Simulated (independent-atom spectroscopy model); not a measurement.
Model calculation of the refractive index n = 1 − δ + i β from Henke atomic scattering factors, independent atoms; the tables cover 30 eV to 30 keV.

The intended calculation: Mn₄CrCo₁₀Si₅, density 7.411 g/cm³, photon energy 1740 eV.

Question: This was typed. What does the program do?

```yaml
formula: Mn5Cr10CoSi4
density: 7.411   # g/cm3
photon_energy: 1740   # eV
```

Answer: It runs and returns δ = 4.583e-04, β = 7.357e-05. The atom counts were typed in reverse order, Mn₅Cr₁₀CoSi₄ for Mn₄CrCo₁₀Si₅. The sound input gives δ = 4.529e-04 and β = 8.704e-05.
